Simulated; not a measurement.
YOF in space group P4/nmm (No. 129; Y on 2c, O on 2b, F on 2a) under volume change, the unnamed program at the PBE level (PAW), shape and atoms relaxed at each volume.

```tsv
V (Å³/atom)	E − E(relaxed) (meV/atom)	P (GPa)	gap on the k-mesh (eV)
12.429	50.1	14.23	5.37
12.839	21.0	8.69	5.29
13.248	5.0	3.99	5.17
13.658	0.0	-0.01	5.06
14.068	(withheld)	(withheld)	(withheld)
14.478	(withheld)	(withheld)	(withheld)
14.887	36.2	-8.74	4.78
```

Q: Some entries are withheld; supply them.

A: 
- 14.068, E − E(relaxed) (meV/atom): 4.5
- 14.068, P (GPa): -3.40
- 14.068, gap on the k-mesh (eV): 4.96
- 14.478, E − E(relaxed) (meV/atom): 16.9
- 14.478, P (GPa): -6.29
- 14.478, gap on the k-mesh (eV): 4.87

Q: What does a third-order Birch–Murnaghan fit give for V₀, B₀ and B′?

A: V₀ = 13.66 Å³/atom, B₀ = 123 GPa, B′ = 4.4.

Q: How does the gap respond to pressure near equilibrium?

A: dE_g/d ln V ≈ -3.4 eV, so dE_g/dP = −(dE_g/d ln V)/B₀ ≈ 27 meV/GPa (for the gap sampled on this mesh).

The first step of the workflow began from a Materials Project structure, measured or hypothetical; the Crystallography Open Database copy checked does not list it. COD files the formula under space group No. 166, so this cell is another polymorph or a model. Its standing as an ambient phase is unchecked. The PBE relaxation kept the symmetry of its start; whether a distortion lowers the energy is not shown. No spin polarisation was allowed. Spin–orbit coupling is left out wherever it is not named.

Potentials: the later of the program's two PAW sets.
